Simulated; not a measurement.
LiAg (CsCl type, Pm-3m), a = b = c = 3.1775 Å, α = β = γ = 90.00°.

Relaxed with PBE.

Problem. Which orbitals make up the states near the Fermi level in PBE (plane waves, PAW)?

Solution. Within 0.5 eV of the Fermi level: Li 2s 35 %, Ag 5s 25 %, outside the projected shells 34 %. Projections are on Löwdin-orthogonalised atomic valence shells; empty p or d shells of many metals are not among them.

Problem. Tabulate the density of states.

Solution. States/eV per cell of 2 atoms, in 0.25 eV bins, energy from the Fermi level.

| E (eV) | total | Ag 4d | Ag 5s | Li 2s |
|---|---|---|---|---|
| -6.20 | 0.00 | 0.00 | 0.00 | 0.00 |
| -5.95 | 0.08 | 0.00 | 0.04 | 0.04 |
| -5.70 | 0.22 | 0.02 | 0.09 | 0.09 |
| -5.45 | 0.71 | 0.31 | 0.24 | 0.14 |
| -5.20 | 5.88 | 5.25 | 0.40 | 0.20 |
| -4.95 | 8.02 | 7.39 | 0.35 | 0.23 |
| -4.70 | 6.18 | 5.74 | 0.21 | 0.18 |
| -4.45 | 7.46 | 7.29 | 0.07 | 0.06 |
| -4.20 | 6.33 | 6.19 | 0.08 | 0.04 |
| -3.95 | 4.65 | 4.43 | 0.12 | 0.08 |
| -3.70 | 1.66 | 1.44 | 0.11 | 0.08 |
| -3.45 | 0.88 | 0.64 | 0.12 | 0.10 |
| -3.20 | 0.36 | 0.10 | 0.14 | 0.11 |
| -2.95 | 0.37 | 0.09 | 0.15 | 0.11 |
| -2.70 | 0.39 | 0.09 | 0.17 | 0.12 |
| -2.45 | 0.41 | 0.08 | 0.19 | 0.12 |
| -2.20 | 0.44 | 0.08 | 0.21 | 0.12 |
| -1.95 | 0.48 | 0.09 | 0.25 | 0.12 |
| -1.70 | 0.53 | 0.10 | 0.30 | 0.10 |
| -1.45 | 0.47 | 0.07 | 0.28 | 0.08 |
| -1.20 | 0.43 | 0.05 | 0.24 | 0.09 |
| -0.95 | 0.43 | 0.04 | 0.21 | 0.12 |
| -0.70 | 0.45 | 0.03 | 0.19 | 0.15 |
| -0.45 | 0.47 | 0.03 | 0.17 | 0.17 |
| -0.20 | 0.52 | 0.03 | 0.16 | 0.20 |
| 0.05 | 0.61 | 0.03 | 0.15 | 0.22 |
| 0.30 | 0.69 | 0.03 | 0.13 | 0.22 |
| 0.55 | 0.66 | 0.02 | 0.12 | 0.20 |
| 0.80 | 0.64 | 0.02 | 0.11 | 0.18 |
| 1.05 | 0.61 | 0.02 | 0.10 | 0.16 |
| 1.30 | 0.58 | 0.02 | 0.09 | 0.14 |
| 1.55 | 0.56 | 0.02 | 0.08 | 0.12 |
| 1.80 | 0.52 | 0.01 | 0.07 | 0.10 |
| 2.05 | 0.49 | 0.01 | 0.06 | 0.08 |
| 2.30 | 0.45 | 0.01 | 0.05 | 0.07 |
| 2.55 | 0.45 | 0.01 | 0.07 | 0.05 |
| 2.80 | 0.44 | 0.01 | 0.09 | 0.04 |
| 3.05 | 0.42 | 0.01 | 0.08 | 0.04 |
| 3.30 | 0.40 | 0.01 | 0.09 | 0.03 |
| 3.55 | 0.37 | 0.01 | 0.09 | 0.03 |
| 3.80 | 0.35 | 0.01 | 0.09 | 0.03 |
| 4.05 | 0.38 | 0.01 | 0.09 | 0.04 |
| 4.30 | 0.52 | 0.01 | 0.10 | 0.06 |
| 4.55 | 0.60 | 0.01 | 0.10 | 0.09 |
| 4.80 | 0.62 | 0.01 | 0.10 | 0.11 |

The workflow started from an entry of the Crystallography Open Database (COD). Its standing as an ambient phase is unchecked. Symmetry was held in the PBE relaxation; whether a distortion lowers the energy is not shown. No spin polarisation was allowed. Spin–orbit coupling is left out wherever it is not named.

Potentials: the later of the program's two PAW sets.
